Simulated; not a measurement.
MgO in space group Pm-3n (No. 223; Mg on 6c, O on 6d) at seven volumes, the unnamed program at the LDA level (PAW), scaled uniformly. One row is withheld.

```
V (Å³/atom)  P (GPa)  gap on the k-mesh (eV)
-----------  -------  ----------------------
12.769         11.94                    3.05
13.190          7.34                    2.99
13.611          3.38                    2.93
14.032         -0.01                    2.87
14.453         -2.93                    2.81
14.874             ?                       ?
15.295         -7.60                    2.69
```

Task: Fit the shown pressures and predict the withheld one.

Result: P = (3/2)B₀(x^(7/2) − x^(5/2))[1 + (3/4)(B′ − 4)(x − 1)] with x = (V₀/V)^(2/3). Least squares on the six rows gives V₀ = 14.031 Å³/atom, B₀ = 105 GPa, B′ = 4.03. At V = 14.874, x = 0.9618 and P = -5.45 GPa. The run itself gave -5.44 GPa.

Task: Do the same for the gap.

Result: A parabola in y = ln(V/V₀) gives E_g = 2.87 + (-2.0)y + (-1)y² eV; at y = 0.0583 that is 2.75 eV. The run gave 2.75 eV.

The workflow started from a Materials Project entry (that database holds measured and hypothetical structures alike); the Crystallography Open Database copy checked does not list it. It is not the phase usual at ambient conditions (space group No. 225). Symmetry was held in the LDA relaxation; phonons on a q-mesh show no instability.

Potentials: the later of the program's two PAW sets.
